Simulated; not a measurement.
# ⁶³Cu fingerprints of the forms of Li3CuF4

All values are calculated (DFT, PBE, plane waves and PAW, scalar-relativistic, 420 eV cutoff), not measured. Q(⁶³Cu) = -220.0 mb, I = 3/2. The cells come from the Materials Project (computed, not necessarily observed phases), with the atoms as given. Spin–orbit coupling is left out.

Task: A calculated ⁶³Cu parameter set reads: |C_Q| = 6.92 MHz, η = 0.00. Which structure does it belong to?
A. Pmn2_1, 16 atoms in the cell run; Cu site: 4 F at 2.09–2.13 Å; also 1 F at 3.00 Å
B. P6_3/mmc, 16 atoms in the cell run; Cu site: 6 F at 2.31 Å

Result: B. Li3CuF4 in P6_3/mmc gives |C_Q| = 6.92 MHz, η = 0.00; there Cu has 6 F at 2.31 Å. Li3CuF4 in Pmn2_1 gives |C_Q| = 1.62 MHz, η = 0.64; there Cu has 4 F at 2.09–2.13 Å; also 1 F at 3.00 Å.

Cost: of two timed runs behind this, the shorter took 27 s of wall time and the longer 68 s, on one thread of Arm Neoverse V1 or Intel Xeon Platinum 8488C (Sapphire Rapids). Shared hosts; development build.
